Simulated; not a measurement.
## Computed properties of MoP

MoP:
```
MoP
1.0
    3.23468     0.00000     0.00000
   -1.61734     2.80132     0.00000
    0.00000     0.00000     3.18230
Mo P
1 1
Cartesian
  0.00000   0.00000   0.00000
  1.61734   0.93377   1.59115
```

Space group P-6m2 (No. 187); conventional cell a = 3.235 Å, b = 3.235 Å, c = 3.182 Å, α = 90.00°, β = 90.00°, γ = 120.00°.

Method: plane-wave PAW r²SCAN. The cell and atoms are relaxed at this level. Other levels are named where they apply.

### Cell and energy

| Quantity | Value |
|---|---|
| Volume per atom | 14.42 Å³ |
| Density | 7.31 g/cm³ |
| Formation energy from the elements (no fitted shifts) | -0.71 eV/atom |

### Electronic structure

| Property | Result |
|---|---|
| Electronic character | metallic (no gap) |
| Density of states at the Fermi level | 0.37 states/eV per atom (mean over ±0.08 eV) |
| Gap with spin–orbit coupling | none (metallic) |

### Mechanics

| Item | Result |
|---|---|
| Bulk modulus (Birch–Murnaghan fit) | 225 GPa |
| Pressure derivative B′ | 4.3 |
| Elastic constants (relaxed ions, GPa) | C11 = 363, C12 = 124, C13 = 152, C33 = 512, C44 = 176 |
| Mechanical stability | stable (all eigenvalues of C positive) |
| Hill bulk and shear moduli | 229 and 146 GPa |
| Young's modulus | 360 GPa |
| Poisson's ratio | 0.24 |
| Debye temperature from the elastic constants | 605 K |

### Phonons

| Quantity | Result |
|---|---|
| Highest zone-centre frequency | 12.21 THz |
| Zone-centre stability | no imaginary mode at Γ |

### Charges

| Property | Result |
|---|---|
| Bader charges | Mo +0.80, P -0.80 e |

Symmetry was held in the r²SCAN relaxation. The run is not spin-polarised. As this level gives no gap, shear constants depend on the k-mesh and smearing (Fermi–Dirac, 0.1 eV here). As this level gives no gap, phonon frequencies hold no LO–TO term and depend on the k-mesh and smearing (Fermi–Dirac, 0.1 eV here). The references are the lowest solids computed at this level, not always the standard phases. Spin–orbit coupling is left out wherever it is not named.

Potentials: the later of the program's two PAW sets.
